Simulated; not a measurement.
Method: PBEsol, scalar-relativistic; collinear spin; PAW, 420 eV, Γ-centred 8×8×10 mesh, 0.05 eV Gaussian smearing. The datasets are the program's generated set soft_2.

The calculation on XCoGe, where X is one element, gave:

```
Space group                                           : P-6m2 (No. 187)
Conventional cell                                     : a = 4.164 Å, b = 4.164 Å, c = 3.422 Å, α = 90.00°, β = 90.00°, γ = 120.00°
Volume                                                : 17.13 Å³/atom
Band gap                                              : zero (metallic)
Density of states at the Fermi level                  : 0.73 states/(eV·atom)
Magnetic state                                        : non-magnetic (the starting moments died out)
Site spin moments                                     : none
f electrons (orthogonalised atomic orbitals)          : X 1.71
Formation energy from the elements (0 K, uncorrected) : -0.60 eV/atom
```

Sites: X on 1a, Co on 1f, Ge on 1d.

Which element is X?
A. Ra
B. Pa
C. At
D. Fr

B. X is Pa, so the compound is PaCoGe.

The cell came from substitution into a structure type; whether the compound takes it is for experiment to say.

For elements this heavy, spin–orbit coupling would shift levels and gaps; it isn't included here. The run wasn't fully tested for a lower electronic state. The starting moments died out; a magnetic state reached from other starts isn't excluded.

A run of the calculation behind this (3 atoms in its input, 2 SCF iterations) needed 54 s of wall time on 4 threads (processor not recorded). Launch command: `dft run input.yaml --threads 4 --pin off --max-ram 4096MiB --backend cpu --events-out ev --progress --plain --runs-dir out`. The program was a development build.
